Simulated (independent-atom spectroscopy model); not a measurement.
Angle-resolved photoemission from 2.6 nm MgO on SiO₂

Simulated: angle-resolved photoelectron peak ratio of a uniform film on a substrate, with effective attenuation lengths from TPP-2M inelastic mean free paths (nominal band gaps) corrected for elastic scattering by the single-scattering albedo, Dirac-Hartree-Slater cross sections, magic-angle geometry in the dipole approximation. Angles are from the surface normal. Film MgO (3.47 g/cm³) on SiO₂ (2.2 g/cm³), photon energy 1486.7 eV, peaks Mg 1s (film) and Si 2s (substrate).

Attenuation lengths: 0.552 nm for the film peak in the film, 2.74 nm for the substrate peak in the film and 3.46 nm in the substrate.

The ratio is R = R∞·[1 − exp(−d/(L_f cos θ))]/exp(−d/(L_s cos θ)), with L_f and L_s the first two lengths and R∞ = 4.495 the ratio of the bulk signals, which holds the third.

```tsv
emission angle (°)	film/substrate ratio
0	11.5
10	11.7
20	12.2
30	13.4
40	15.5
45	17.2
50	19.6
55	23.5
```
